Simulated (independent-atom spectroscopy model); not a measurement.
Calculated thin-foil intensities (RBEB ionisation, xraylib yields and rates) for an ideal detector. Only a fixed set of main lines is modelled (Kα, Kβ; from Sc Lℓ, Lη, Lα, Lβ1-4,6,15, Lγ1-3; from Gd Mα and Mβ, which are rough), and Siegbahn partners within 80 eV are merged at their weighted mean. Lines under 0.5 % are left out. Conditions: 200 keV beam, spectrum up to 40 keV.

Q: Every element of the compound shows at least one peak. Which elements are present, and in what ratio?

```tsv
energy (keV)	relative intensity
2.270	100.0
2.362	52.5
4.809	0.79
5.430	19.8
5.957	1.3
5.961	8.7
6.071	1.9
6.339	3.3
6.892	1.5
7.186	0.76
8.953	3.3
10.172	6.4
10.268	56.5
10.994	0.59
11.812	0.80
11.931	2.8
12.213	21.9
12.269	12.0
12.390	3.1
14.291	4.4
14.625	0.72
14.738	0.87
38.171	1.0
38.725	1.8
```

In this model the signal per atom, relative to the largest, is 1.00 for the peak at 2.270, 0.594 for the peak at 5.430.

A: PmTl₃. Assignments: 2.270 Tl Mα1,2, 2.362 Tl Mβ, 4.809 Pm Lℓ, 5.430 Pm Lα1,2, 5.957 Pm Lβ4, 5.961 Pm Lβ1, 6.071 Pm Lβ3, 6.339 Pm Lβ2,15, 6.892 Pm Lγ1, 7.186 Pm Lγ2,3, 8.953 Tl Lℓ, 10.172 Tl Lα2, 10.268 Tl Lα1, 10.994 Tl Lη, 11.812 Tl Lβ6, 11.931 Tl Lβ4, 12.213 Tl Lβ1, 12.269 Tl Lβ2,15, 12.390 Tl Lβ3, 14.291 Tl Lγ1, 14.625 Tl Lγ2, 14.738 Tl Lγ3, 38.171 Pm Kα2, 38.725 Pm Kα1. Intensity over signal per atom gives Tl 100.0/1.00 ≈ 100, Pm 19.8/0.594 ≈ 33, in the ratio 3 : 1.
